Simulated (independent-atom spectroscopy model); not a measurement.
Co: electron backscattering and penetration

Material: Co, density 8.9 g/cm³ (nominal value). Monte Carlo simulation with 6000 electron tracks, free-atom Dirac elastic cross sections and the Joy-Luo stopping power; no straggling, secondaries or channelling.

Input settings:

```yaml
task: "sem"
elements: ["Co"]
counts: [1]
density: 8.9   # g/cm^3
beam_energy: [10, 20, 30]   # keV
tilt: 45   # deg
```

Beam tilt 45° from the normal.

```
beam (keV)  backscatter coefficient  mean exit energy / beam energy  depth holding 99 % of tracks (nm)  median deposition depth (nm)  radius holding 90 % of exits (nm)
        10                     0.40                            0.73                                310                            85                                190
        20                     0.40                            0.73                                960                           280                                590
        30                     0.39                            0.73                               1900                           550                               1200
```

Run: 1.4 s of CPU time on 1 thread of Intel(R) Xeon(R) Processor @ 2.60GHz (shared host), peak memory 0.87 GiB.
